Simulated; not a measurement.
An input:

Input:
```yaml
crystal:
  lattice:
    - [3.2674930569, 0.0, 0.0]
    - [0.0, 3.2674930569, 0.0]
    - [0.0, 0.0, 6.8941461045]
  atoms:
    - { symbol: Nb, position: [0.0, 0.5, 0.7010252913] }
    - { symbol: Nb, position: [0.5, 0.0, 0.2989747087] }
    - { symbol: Si, position: [0.0, 0.0, 0.0] }
    - { symbol: Si, position: [0.5, 0.5, 0.0] }
    - { symbol: O, position: [0.5, 0.0, 0.609626425] }
    - { symbol: O, position: [0.0, 0.5, 0.390373575] }
kpoints:
  mp_grid: { grid: [9, 9, 5] }
  band_path:
    path:
      - [[0.0, 0.0, 0.0], [0.0, 0.5, 0.0], [0.5, 0.5, 0.0], [0.0, 0.0, 0.0], [0.0, 0.0, 0.5], [0.0, 0.5, 0.5], [0.5, 0.5, 0.5], [0.0, 0.0, 0.5]]  # Γ-X-M-Γ-Z-R-A-Z
      - [[0.0, 0.5, 0.0], [0.0, 0.5, 0.5]]  # X-R
      - [[0.5, 0.5, 0.0], [0.5, 0.5, 0.5]]  # M-A
    npoints: 8
hamiltonian:
  xc: r2scan
  pseudopotentials: { paw: { folder: ./paw }, kind: paw_fr }
magnetization: { noncollinear: true, spin_orbit: true }
scf:
  n_extra_bands: 12
  convergence: { dr2_threshold: 0.0000000001 }
  occupations: { method: gaussian, width: 0.05 }
output: { eigenvalues: true }
```

How many symmetry operations and irreducible k-points will the run report?

16 operations, 45 of 405 k-points.

With a cutoff of 500 eV, how many plane waves at Γ?

1861.

It took very roughly 2.6 core-minutes on shared server cores.

Space group P4/nmm. The start of the workflow was typed in or built on a structure type; neither database checked (COD, Materials Project) lists it. Whether it is the stable phase at ambient conditions was not checked. The cell was relaxed with r²SCAN under the symmetry of its start; its stability against distortions is not shown here. No spin polarisation was allowed.

Potentials: the earlier of the program's two PAW sets. The files were generated under PBE; for other functionals the program regenerates the frozen cores, and for LDA and PBEsol the local potential too.

The program is a plane-wave DFT code.
